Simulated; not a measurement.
A plane-wave DFT run (scalar-relativistic PAW potentials unless the input names others): input and command.

```yaml
crystal:
  lattice:
    - [3.231491371, 3.231491371, 0.0]
    - [-3.2318968414, 3.2318968414, 0.0]
    - [0.0, 0.0, 6.4522141776]
  atoms:
    - { symbol: Nb, position: [0.5, 0.0, 0.2488949403] }
    - { symbol: Ta, position: [0.0, 0.5, 0.751022821] }
    - { symbol: Ta, position: [0.5, 0.0, 0.7511597367] }
    - { symbol: Ta, position: [0.0, 0.5, 0.2488077933] }
    - { symbol: Ta, position: [1.0, 0.0, 0.4986164583] }
    - { symbol: Nb, position: [0.5, 0.5, 0.0014372963] }
    - { symbol: Ru, position: [0.5, 0.5, 0.5017181763] }
    - { symbol: Ru, position: [0.0, 0.0, -0.0016572223] }
basis:
  ecutwfc: 420
kpoints:
  mp_grid: { grid: [8, 8, 6] }
hamiltonian:
  xc: pbe
scf:
  OCCUPATIONS: { method: gaussian, width: 0.1 }
  max_iter: 60
output:
  forces: true
  eigenvalues: true
  stress: true
```

```bash
dft run input.yaml --threads 1 --pin off --max-ram 2560MiB --backend cpu --events-out ev --progress --plain --runs-dir out
```

Q: Will this input run?

A: The program refuses it, because of a misspelt key (the key scf.occupations typed as OCCUPATIONS). With the key spelt rightly it is accepted.

Abridged log:
```
Error: YAML parse error: error: line 22 column 3: unknown field `OCCUPATIONS`, expected one of max_iter, algorithm, n_extra_bands, self_checks, convergence, lower_state_search, omitted_lower_state_checks, lower_solution_reach, mixing, occupations, eigensolver, initial_density, exx
  --> <input>:22:3
   |
20 |   xc: pbe
21 | scf:
22 |   OCCUPATIONS: { method: gaussian, width: 0.1 }
   |   ^ unknown field `OCCUPATIONS`, expected one of max_iter, algorithm, n_extra_bands, self_checks, convergence, lower_state_search, omitted_lower_state_checks, lower_solution_reach, mixing, occupations, eigensolver, initial_density, exx
23 |   max_iter: 60
24 | output:
   |
```